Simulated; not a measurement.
KNbO3:
```
KNbO3
1.0
    3.97535     0.00000     0.00000
    0.00000     3.97535     0.00000
    0.00000     0.00000     4.10736
Nb K O
1 1 3
Direct
  0.50000   0.50000   0.45237
  0.00000   0.00000   0.93524
  0.50000   0.50000   0.90161
  0.50000   0.00000   0.40839
  0.00000   0.50000   0.40839
```

Relaxed with r²SCAN. Special points in fractions of this cell's reciprocal vectors: Γ (0.000, 0.000, 0.000); X (0.000, 0.500, 0.000); M (0.500, 0.500, 0.000); Z (0.000, 0.000, 0.500); R (0.000, 0.500, 0.500); A (0.500, 0.500, 0.500).

List the band energies nearest the valence-band maximum at these points for r²SCAN (plane waves, PAW).

In eV from the valence-band maximum; about four levels below and three above (degenerate sets whole), none deeper than 8.9 eV; points with the same levels are listed once.

| k | below | above |
|---|---|---|
| Γ | -1.29 -1.23 -0.91 -0.91 | 2.00 2.78 2.78 |
| X | -2.11 -1.68 -1.65 -1.32 | 2.86 4.57 4.72 |
| M | -1.73 -1.59 -1.59 -0.03 | 4.74 4.74 5.67 |
| Z | -2.07 -2.07 -1.66 -0.87 -0.87 | 2.10 4.60 4.60 |
| R | -1.53 -1.53 -1.49 -0.31 | 4.60 4.63 5.51 |
| A | -3.94 -3.94 -0.28 -0.28 0.00 | 5.61 5.61 5.73 |

Space group P4mm. This is a known high-temperature phase of the composition, computed here at zero pressure and temperature. The r²SCAN relaxation kept the symmetry of its start. At this level the phase is dynamically unstable (imaginary phonons). No spin polarisation was allowed. Scalar-relativistic: spin–orbit coupling is off unless named, which matters more the heavier the elements.

Potentials: the later of the program's two PAW sets.
